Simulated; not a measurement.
HfGeSe:
```cif
data_Ge2Hf2Se2
_chemical_formula_sum 'Hf2 Ge2 Se2'
_space_group_name_H-M_alt 'P 1'
_space_group_IT_number 1
_cell_length_a 3.72830
_cell_length_b 3.72830
_cell_length_c 8.24646
_cell_angle_alpha 90.000
_cell_angle_beta 90.000
_cell_angle_gamma 90.000
loop_
_space_group_symop_operation_xyz
  'x, y, z'
loop_
_atom_site_label
_atom_site_type_symbol
_atom_site_fract_x
_atom_site_fract_y
_atom_site_fract_z
_atom_site_occupancy
Hf1 Hf 0.00000 0.50000 0.73856 1
Hf2 Hf 0.50000 0.00000 0.26144 1
Ge1 Ge 0.00000 0.00000 0.00000 1
Ge2 Ge 0.50000 0.50000 0.00000 1
Se1 Se 0.50000 0.00000 0.61976 1
Se2 Se 0.00000 0.50000 0.38024 1
```

This is the PBE-relaxed structure.

**Question.** All from PBE in a plane-wave PAW code, unless another level is named. Predict the electronic character.

**Answer.** metallic (no gap).

**Question.** Next, the density of states at the Fermi level?

**Answer.** 0.05 states/eV per atom (mean over ±0.08 eV).

**Question.** What about the formation energy from the elements (no fitted shifts)?

**Answer.** -0.93 eV/atom.

Space group P4/nmm. The workflow started from a Materials Project entry (that database holds measured and hypothetical structures alike); the Crystallography Open Database files this formula in space group No. 129, but the cells were not matched. Its standing as an ambient phase is unchecked. The PBE relaxation kept the symmetry of its start; its stability against distortions is not shown here. No spin polarisation was allowed. The references are the lowest solids computed at this level, not always the standard phases. Spin–orbit coupling is left out wherever it is not named.

Potentials: the later of the program's two PAW sets.
